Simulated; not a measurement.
KF:
```
CELL_PARAMETERS angstrom
      0.00000     2.65916     2.65916
      2.65916     0.00000     2.65916
      2.65916     2.65916     0.00000
ATOMIC_POSITIONS crystal
  K  0.00000 0.00000 0.00000
  F  0.50000 0.50000 0.50000
```

Relaxed with r²SCAN.

**Question.** Give charges and volumes of the independent atoms from Bader basins, plane-wave PAW r²SCAN.

**Answer.** 

| atom | Bader charge (e) | Bader volume (Å³) |
|---|---|---|
| K1 | +0.87 | 19.5 |
| F2 | -0.87 | 18.1 |

Space group Fm-3m (rock salt). The r²SCAN relaxation kept the symmetry of its start; phonons on a q-mesh show no instability.

Potentials: the later of the program's two PAW sets.
